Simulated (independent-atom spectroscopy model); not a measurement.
## Angle-resolved photoemission from 1.3 nm ZrO₂ on SiO₂

Calculated: angle-resolved photoelectron peak ratio of a uniform film on a substrate, with effective attenuation lengths from TPP-2M inelastic mean free paths (nominal band gaps) corrected for elastic scattering by the single-scattering albedo, Dirac-Hartree-Slater cross sections, magic-angle geometry in the dipole approximation. Angles are from the surface normal. Film ZrO₂ (5.05 g/cm³) on SiO₂ (2.2 g/cm³), photon energy 1486.7 eV, peaks Zr 3p3/2 (film) and Si 2s (substrate).

Attenuation lengths: 1.94 nm for the film peak in the film, 2.19 nm for the substrate peak in the film and 3.46 nm in the substrate.

The ratio is R = R∞·[1 − exp(−d/(L_f cos θ))]/exp(−d/(L_s cos θ)), with L_f and L_s the first two lengths and R∞ = 3.377 the ratio of the bulk signals, which holds the third.

| emission angle (°) | film/substrate ratio |
| --- | --- |
| 0 | 2.98 |
| 10 | 3.04 |
| 20 | 3.24 |
| 30 | 3.61 |
| 40 | 4.27 |
| 45 | 4.78 |
| 50 | 5.50 |
| 55 | 6.54 |
